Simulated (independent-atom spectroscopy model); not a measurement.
Electron backscattering and penetration of Li₅Ga₄

Material: Li₅Ga₄, density 3.931 g/cm³ (from a DFT-relaxed cell). Monte Carlo simulation with 6000 electron tracks, free-atom Dirac elastic cross sections and the Joy-Luo stopping power; no straggling, secondaries or channelling.

Beam tilt 70° from the normal.

| beam (keV) | backscatter coefficient | mean exit energy / beam energy | depth holding 99 % of tracks (nm) | median deposition depth (nm) | radius holding 90 % of exits (nm) |
| --- | --- | --- | --- | --- | --- |
| 10 | 0.56 | 0.80 | 650 | 160 | 400 |
| 15 | 0.57 | 0.81 | 1300 | 320 | 790 |
| 20 | 0.58 | 0.81 | 2000 | 540 | 1300 |

Run: 0.79 s of CPU time on 1 thread of Intel(R) Xeon(R) Processor @ 2.60GHz (shared host), peak memory 0.87 GiB.
